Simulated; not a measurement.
A starting guess for GePt₃:

```xyz
4
Lattice="0.0000 3.2585 3.2585 3.2585 0.0000 3.2585 3.2585 3.2585 0.0000" Properties=species:S:1:pos:R:3 pbc="T T T"
Ge     0.0000     0.0000     0.0000
Pt     3.2585     3.2585     3.2585
Pt     1.6292     1.6292     1.6292
Pt     4.8877     4.8877     4.8877
```

Task: What pressure does DFT-PBE with PAW potentials find here?

Result: -13.8 GPa.

Task: Cell and atoms are relaxed under the start's symmetry. What changes?

Result: The volume shrinks by 8.4 % and the energy changes by -69 meV/atom; space group Fm-3m. Structure at the end of this first relaxation, on a coarse k-mesh:
```xyz
4
Lattice="0.0000 3.1642 3.1642 3.1642 0.0000 3.1642 3.1642 3.1642 0.0000" Properties=species:S:1:pos:R:3 pbc="T T T"
Ge     0.0000     0.0000     0.0000
Pt     3.1642     3.1642     3.1642
Pt     1.5821     1.5821     1.5821
Pt     4.7462     4.7462     4.7462
```

The cell is a constructed one: a structure type filled with these elements; neither database checked (COD, Materials Project) lists it. Whether it is the stable phase at ambient conditions was not checked. The cell was relaxed with PBE under the symmetry of its start; whether a distortion lowers the energy is not shown. No spin polarisation was allowed. Scalar-relativistic: spin–orbit coupling is off unless named, which matters more the heavier the elements.

Potentials: the later of the program's two PAW sets.
